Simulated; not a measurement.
Starting cell, TiSi2 (C54 type, space group Fddd):

```
TiSi2
1.0
    0.00000     4.13243     4.28241
    2.40310     0.00000     4.28241
    2.40310     4.13243     0.00000
Si Ti
4 2
Direct
  0.66301   0.33699   0.66301
  0.33699   0.66301   0.33699
  0.58699   0.91301   0.58699
  0.91301   0.58699   0.91301
  0.00000   0.00000   0.00000
  0.25000   0.25000   0.25000
```

In each cell atom 6 (Ti, nearest neighbour Si at 2.558 Å; its periodic images, 4.8 Å or more away, move with it) moves by s·(1.000, 0.000, 0.000) (along Cartesian x), the rest being held.

Method: PBE (plane waves to 420 eV, PAW, scalar-relativistic). k mesh 10×10×10 (Γ-centred), Fermi-Dirac smearing 0.05 eV. Energies are smeared free energies. With partly filled bands, energies and forces of such displacements shift with the k mesh and the smearing. The PAW data are the program's earlier set. TiSi2 is run without spin polarisation. TiSi2 was relaxed with its symmetry unable to fall. ΔE is measured from the undisplaced structure. The last digit holds for this mesh only.

| s (Å) | ΔE (meV/cell) |
|---|---|
| -0.260 | 430.0 |
| -0.208 | 273.9 |
| -0.156 | 153.5 |
| -0.104 | 68.1 |
| -0.052 | 17.0 |
| 0.000 | 0.0 |
| 0.052 | 17.0 |
| 0.104 | 68.1 |
| 0.156 | 153.5 |
| 0.208 | 273.9 |
| 0.260 | 430.0 |

Task: What force constant k = d²E/ds² at s = 0 does the table give?

Result: 13 eV/Å². It is the second difference of the nearest points, corrected with the next pair.

Task: With k = 12.57 eV/Å² from the forces, is the well harmonic out to s = 0.260 Å?

Result: ½ks² = 425 meV/cell against the computed 430 meV/cell, so the well is close to harmonic there.

(A displaced cell: forces are minus the slopes of the energy, force constants its curvatures, and phonons follow from these.)
